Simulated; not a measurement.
A starting guess for Mg3TiNO3:

```yaml
crystal:
  lattice:
    - [2.98364, 0.00000, 0.00000]
    - [0.00000, 2.98364, 0.00000]
    - [0.00000, 0.00000, 8.43900]
  atoms:
    - { symbol: Ti, position: [0.00000, 0.00000, 0.00000], spin: 1.0 }
    - { symbol: N, position: [0.50000, 0.50000, 0.00000] }
    - { symbol: Mg, position: [0.50000, 0.50000, 0.25253] }
    - { symbol: O, position: [0.00000, 0.00000, 0.25253] }
    - { symbol: Mg, position: [0.00000, 0.00000, 0.50169] }
    - { symbol: O, position: [0.50000, 0.50000, 0.50169] }
    - { symbol: Mg, position: [0.50000, 0.50000, 0.75084] }
    - { symbol: O, position: [0.00000, 0.00000, 0.75084] }
```

Question: What pressure and largest force component does PBE (plane waves, PAW) find here?

Answer: 5.7 GPa and 0.75 eV/Å.

Question: Cell and atoms are relaxed under the start's symmetry. What changes?

Answer: The volume grows by 3.0 % and the energy changes by -12 meV/atom; space group P4/mmm (from P4mm). Structure at the end of this first relaxation, on a coarse k-mesh:
```yaml
crystal:
  lattice:
    - [2.98363, 0.00000, 0.00000]
    - [0.00000, 2.98363, 0.00000]
    - [0.00000, 0.00000, 8.69615]
  atoms:
    - { symbol: Ti, position: [0.00000, 0.00000, 0.00127] }
    - { symbol: N, position: [0.50000, 0.50000, 0.00127] }
    - { symbol: Mg, position: [0.50000, 0.50000, 0.25359] }
    - { symbol: O, position: [0.00000, 0.00000, 0.25625] }
    - { symbol: Mg, position: [0.00000, 0.00000, 0.50127] }
    - { symbol: O, position: [0.50000, 0.50000, 0.50127] }
    - { symbol: Mg, position: [0.50000, 0.50000, 0.74895] }
    - { symbol: O, position: [0.00000, 0.00000, 0.74628] }
```

The start of the workflow was typed in or built on a structure type; neither database checked (COD, Materials Project) lists it. Its standing as an ambient phase is unchecked. Symmetry was held in the PBE relaxation; its stability against distortions is not shown here. The relaxation began with 1 μB on Ti and ended with a small moment, 0.26 μB per cell; other magnetic states were not compared. The cell computed holds one magnetic atom, so no antiferromagnetic order was within reach.

Potentials: the earlier of the program's two PAW sets.
